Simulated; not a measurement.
ZrCl₂:
```
ZrCl2
1.0
    1.69824     0.98048     6.56532
   -1.69824     0.98048     6.56532
    0.00000    -1.96096     6.56532
Zr Cl
1 2
Direct
  0.99993   0.99993   0.99993
  0.57975   0.57975   0.57975
  0.75343   0.75343   0.75343
```

Relaxed with r²SCAN+D4.

Task: Map the electron localisation function on the plane through (1.000, 1.000, 1.000) spanned by u = [1, 0, 0] and v = [-1, 1, 1] in lattice vectors, from r²SCAN+D4 in a plane-wave PAW code.

Result: x is the fraction of u, y of v (the angle between them is 47°; rows are the nearest grid lines); atoms in the plane: Zr at (0.00, 0.00), Cl at (0.16, 0.58), Cl at (0.51, 0.75).
```
|02798511234554320000000000001589720|
|74578731257888887520000000000137997|
|98888841158999998862000000000013789|
|36788852138999999999740000000011113|
|31112221015899877899997300000124443|
|76421111013799864589999620000245777|
|99998631001368885226999973000157899|
|99999998521014788877899997300037899|
|99988898852102478998899998510016899|
|99974247887520124689999988630001689|
|89998634789863111234677776531000158|
|68999975789974212222345554310000026|
|02689999999987422344432111000000000|
|00268999999987532456653210000000000|
|00001478888887532257888752100000000|
|00000002455543211125799997420000000|
|00000000122221100013689998631000000|
|00000000000000000000136787642100000|
|00000000000000000000001233333210000|
|00000000000000000000000011234421000|
|31000000000000000000000000026888753|
|88731000000000000000000000014788788|
|79973100000000000000000000003787547|
|02798511234554320000000000001589720|
```
Scale: ten equal steps from 0.002 (start of '0') to 0.907 (end of '9'), in the order '0123456789'; x runs from 0.000 to 1.00, y from 0.000 (bottom) to 1.00 (top).

The density is the valence pseudo-density with augmentation charge, so density and ELF within about 1 Å of a nucleus are not all-electron values.

Space group R3m. The workflow started from a Materials Project entry (that database holds measured and hypothetical structures alike); the Crystallography Open Database files this formula in space group No. 160, but the cells were not matched. Its standing as an ambient phase is unchecked. The cell was relaxed with r²SCAN+D4 under the symmetry of its start; whether a distortion lowers the energy is not shown. The run is not spin-polarised.

Potentials: the later of the program's two PAW sets.
